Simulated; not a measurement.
The relaxed structure here is a generated cell of CdGeAs2: the first start was made by a random draw of sites in a space group, and the end was not matched to a known phase here, so it may be hypothetical.

A relaxed structure of CdGeAs2. Space group P4₂/mmc (No. 131). Level of theory: PBE (plane waves to 420 eV, PAW, scalar-relativistic).

```xyz
8
Lattice="5.2521 0.0000 0.0000 0.0000 5.2521 0.0000 0.0000 0.0000 10.3626" Properties=species:S:1:pos:R:3 pbc="T T T"
As     2.6261     2.6261     0.0000
As     2.6261     2.6261     5.1813
As     2.6261     0.0000     0.0000
As     0.0000     2.6261     5.1813
Cd     0.0000     2.6261     0.0000
Cd     2.6261     0.0000     5.1813
Ge     2.6261     2.6261     7.7719
Ge     2.6261     2.6261     2.5906
```

```json
{
 "volume_per_atom": "35.73 Å³",
 "band_gap": "zero (metallic)",
 "Density of states at the Fermi level": "about 1.1 states/eV/atom (0.05 eV Fermi–Dirac broadening, 9×9×5 k-mesh)",
 "shortest_distances": "As–Ge 2.59 Å; As–As 2.63 Å; As–Cd 2.63 Å",
 "k-mesh": "9×9×5"
}
```

Band energies at high-symmetry points (eV from the Fermi level; labels of this space group; no spin-orbit coupling), from −5 eV up to 4.1 eV:

```tsv
point	energies
Γ	-4.93 -4.93 -4.78 -3.68 -3.68 -1.46 -1.34 -0.60 0.03 0.06 0.06 0.58 0.58 1.17 1.39 1.39 1.95 3.22 3.58
X	-4.97 -4.64 -4.51 -3.29 -2.05 -1.10 -0.52 -0.36 -0.25 0.15 0.27 0.52 0.55 1.09 1.24 1.43 2.14 2.70 2.71 3.66 3.74
M	-4.57 -4.57 -4.23 -1.93 -1.93 -1.70 -1.53 -0.07 -0.07 0.37 0.64 0.65 0.65 1.19 1.23 1.23 2.21 3.87
Z	-4.92 -4.92 -3.71 -3.71 -2.49 -2.49 -1.42 -1.42 0.09 0.09 0.42 0.42 0.61 0.61 0.85 0.85 2.99 2.99
R	-4.98 -4.63 -3.32 -2.38 -2.27 -1.67 -1.12 -1.05 -0.51 0.17 0.28 0.32 0.72 0.74 0.75 1.91 2.65 2.69 3.31 3.70
A	-4.59 -4.59 -2.14 -2.14 -1.62 -1.62 -1.56 -1.56 -0.84 -0.84 0.58 0.58 0.65 0.65 1.97 1.97
```

The calculation was run without spin polarisation, so it does not test for magnetism.

The run could not lower the symmetry of its start; a shaken copy of this end point relaxes with PBE to P1 (No. 1), 0.78 eV/atom lower.
